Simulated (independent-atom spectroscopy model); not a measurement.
Mo₂N: electron backscattering and penetration

Material: Mo₂N, density 9.692 g/cm³ (from a cell in the Crystallography Open Database). Monte Carlo simulation with 6000 electron tracks, free-atom Dirac elastic cross sections and the Joy-Luo stopping power; no straggling, secondaries or channelling.

Input settings:

```yaml
task: "sem"
elements: ["Mo", "N"]
counts: [2, 1]
density: 9.692   # g/cm^3
beam_energy: [2, 5, 25]   # keV
tilt: 30   # deg
```

Beam tilt 30° from the normal.

```csv
beam (keV),backscatter coefficient,mean exit energy / beam energy,depth holding 99 % of tracks (nm),median deposition depth (nm),radius holding 90 % of exits (nm)
2,0.38,0.72,28,7.8,14
5,0.39,0.72,100,29,55
25,0.41,0.74,1300,390,760
```

Run: 0.93 s of CPU time on 1 thread of Intel(R) Xeon(R) Processor @ 2.60GHz (shared host), peak memory 0.87 GiB.
